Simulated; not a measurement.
HfO2 in space group Pbca (No. 61; Hf on 8c, O on 8c, O on 8c) at seven volumes, the unnamed program at the PBEsol level (PAW), shape and atoms relaxed at each. One row is withheld.

| V (Å³/atom) | P (GPa) | gap on the k-mesh (eV) |
|---|---|---|
| 9.968 | 24.60 | 4.54 |
| 10.297 | 15.60 | 4.48 |
| 10.626 | 7.38 | 4.36 |
| 10.954 | 0.00 | 4.23 |
| 11.283 | -6.51 | 4.12 |
| 11.611 | ? | ? |
| 11.940 | -16.79 | 3.95 |

**Question.** Fit the shown pressures and predict the withheld one.

**Answer.** Third-order Birch–Murnaghan: P = (3/2)B₀(x^(7/2) − x^(5/2))[1 + (3/4)(B′ − 4)(x − 1)] with x = (V₀/V)^(2/3). Least squares on the six rows gives V₀ = 10.957 Å³/atom, B₀ = 225.5 GPa, B′ = 3.15. At V = 11.611, x = 0.9621 and P = -11.92 GPa. The run itself gave -12.13 GPa.

**Question.** Do the same for the gap.

**Answer.** A parabola in y = ln(V/V₀) gives E_g = 4.24 + (-3.4)y + (-1)y² eV; at y = 0.0580 that is 4.04 eV. The run gave 4.02 eV.

The workflow started from a Materials Project entry (that database holds measured and hypothetical structures alike); the Crystallography Open Database files this formula in space group No. 61, but the cells were not matched. It is not the phase usual at ambient conditions (monoclinic, space group No. 14). The PBEsol relaxation kept the symmetry of its start; whether a distortion lowers the energy is not shown. The run is not spin-polarised. Scalar-relativistic: spin–orbit coupling is off unless named, which matters more the heavier the elements.

Potentials: the earlier of the program's two PAW sets. The files were generated under PBE; for other functionals the program regenerates the frozen cores, and for LDA and PBEsol the local potential too.
